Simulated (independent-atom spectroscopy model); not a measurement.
SrGd₂Al₂O₇: X-ray fluorescence

Material: SrGd₂Al₂O₇, density 6.777 g/cm³ (from a DFT-relaxed cell). Simulated primary fluorescence of a thick homogeneous sample (Sherman equation, xraylib cascade cross sections); no secondary enhancement or detector response. Only a fixed set of main lines is modelled (Kα, Kβ; from Sc Lℓ, Lη, Lα, Lβ1-4,6,15, Lγ1-3; from Gd Mα and Mβ, which are rough), and Siegbahn partners within 80 eV are merged at their weighted mean. Lines under 1 keV or 0.3 % are left out.

Conditions: 30 keV photons, incidence 30°, take-off 60° from the surface.

| energy (keV) | assignment | relative intensity | depth (μm) |
| --- | --- | --- | --- |
| 5.362 | Gd Lℓ | 0.31 | 4.8 |
| 6.054 | Gd Lα1,2 | 9.9 | 6.4 |
| 6.687 | Gd Lβ4 | 2.6 | 8.1 |
| 6.713 | Gd Lβ1 | 8.3 | 8.2 |
| 6.832 | Gd Lβ3 | 3.8 | 8.5 |
| 7.102 | Gd Lβ2,15 | 2.4 | 9.3 |
| 7.790 | Gd Lγ1 | 1.0 | 5.7 |
| 8.098 | Gd Lγ2,3 | 0.91 | 4.9 |
| 14.142 | Sr Kα1,2 | 100.0 | 15 |
| 15.832 | Sr Kβ1,3 | 19.7 | 19 |
| 16.085 | Sr Kβ2 | 2.6 | 19 |

The depth is the 1/e sampling depth of each line in this geometry.

No peak is listed for Al, O: its lines are not excited, lie outside the range or fall under the cut.
